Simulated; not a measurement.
ZnSe:
```yaml
crystal:
  lattice:
    - [0.00000, 2.85034, 2.85034]
    - [2.85034, 0.00000, 2.85034]
    - [2.85034, 2.85034, 0.00000]
  atoms:
    - { symbol: Zn, position: [0.00000, 0.00000, 0.00000] }
    - { symbol: Se, position: [0.25000, 0.25000, 0.25000] }
```

Relaxed with HSE06. Special points in fractions of this cell's reciprocal vectors: Γ (0.000, 0.000, 0.000); X (0.500, 0.000, 0.500); U (0.625, 0.250, 0.625); K (0.375, 0.375, 0.750); L (0.500, 0.500, 0.500); W (0.500, 0.250, 0.750).

Task: List the band energies nearest the valence-band maximum at these points for HSE06 in a plane-wave PAW code.

Result: In eV from the valence-band maximum; about four levels below and three above (degenerate sets whole), none deeper than 8.9 eV; … stands for higher levels left out; points with the same levels are listed once.

```tsv
k	below	above
Γ	-7.89 -7.89 0.00 0.00 0.00	2.33 …
X	-7.66 -5.05 -2.25 -2.25	3.88 4.49 12.01
U	-7.59 -4.89 -3.21 -1.84	4.57 6.71 10.20
L	-7.71 -5.42 -0.89 -0.89	3.61 7.49 7.49
W	-7.56 -4.83 -2.92 -2.70	6.42 6.79 8.16
```

Space group F-43m (zinc blende). Symmetry was held in the HSE06 relaxation. The hybrid was solved on a coarse mesh, the path and, where they were found, the r²SCAN edge points; its band edges are the extreme levels among these. Spin–orbit coupling is left out wherever it is not named.

Potentials: the earlier of the program's two PAW sets. The files were generated under PBE; for other functionals the program regenerates the frozen cores, and for LDA and PBEsol the local potential too.
